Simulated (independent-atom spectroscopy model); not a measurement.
## Angle-resolved photoemission from 0.38 nm TaN on InP

Model calculation of the angle-resolved photoelectron peak ratio of a uniform film on a substrate, with effective attenuation lengths from TPP-2M inelastic mean free paths (nominal band gaps) corrected for elastic scattering by the single-scattering albedo, Dirac-Hartree-Slater cross sections, magic-angle geometry in the dipole approximation. Angles are from the surface normal. Film TaN (13.78 g/cm³) on InP (4.81 g/cm³), photon energy 1486.7 eV, peaks Ta 4d5/2 (film) and In 3d5/2 (substrate).

Attenuation lengths: 1.40 nm for the film peak in the film, 1.20 nm for the substrate peak in the film and 1.98 nm in the substrate.

The ratio is R = R∞·[1 − exp(−d/(L_f cos θ))]/exp(−d/(L_s cos θ)), with L_f and L_s the first two lengths and R∞ = 1.067 the ratio of the bulk signals, which holds the third.

```tsv
emission angle (°)	film/substrate ratio
0	0.348
10	0.355
20	0.375
30	0.414
40	0.481
45	0.532
50	0.601
55	0.698
```
